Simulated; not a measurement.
# fluorite-structured RaH2

Level of theory: DFT, LDA, scalar-relativistic, no spin polarisation; plane waves to 600 eV with PAW datasets, Γ-centred 8×8×8 mesh, 0.05 eV Gaussian smearing. The datasets are the program's generated set soft_2.

```cif
data_structure
_symmetry_space_group_name_H-M 'Fm-3m'
_symmetry_Int_Tables_number 225
_cell_length_a 6.3960
_cell_length_b 6.3960
_cell_length_c 6.3960
_cell_angle_alpha 90.000
_cell_angle_beta 90.000
_cell_angle_gamma 90.000
_cell_volume 261.65
loop_
_atom_site_label
_atom_site_type_symbol
_atom_site_symmetry_multiplicity
_atom_site_Wyckoff_symbol
_atom_site_fract_x
_atom_site_fract_y
_atom_site_fract_z
_atom_site_occupancy
Ra1 Ra 4 a 0.00000 0.00000 0.00000 1
H1 H 8 c 0.25000 0.75000 0.75000 1
```

The structure was built from a prototype; whether the compound forms in it isn't claimed.

The run used a cell of 3 atoms; the mesh refers to it.

- Volume: 21.80 Å³/atom
- Band gap: 1.13 eV
- Smallest direct gap: 1.18 eV
- Formation energy from the elements (0 K, uncorrected): -0.47 eV/atom
- Bulk modulus (Birch–Murnaghan): 29 GPa
- Pressure derivative B0′: 3.6
- Shear modulus (Hill): 15.5 GPa
- Young's modulus: 40 GPa
- Poisson's ratio: 0.27
- Elastically stable: yes

Formal charges Ra²⁺, H⁻ balance and leave closed shells on every ion, so a band insulator is expected, and the gap is 1.13 eV.

Kohn–Sham gaps of semilocal functionals lie under measured ones, often by a third or more. Spin–orbit coupling, which matters for such heavy elements, is left out.

Wall-clock times with 3 atoms in the input, where recorded: LDA single point (5 runs), 2 to 5.2 s each; LDA elastic-constant run, 32 s. They ran on 4 threads (processor not recorded). This isn't a like-for-like benchmark. The program was a development build.
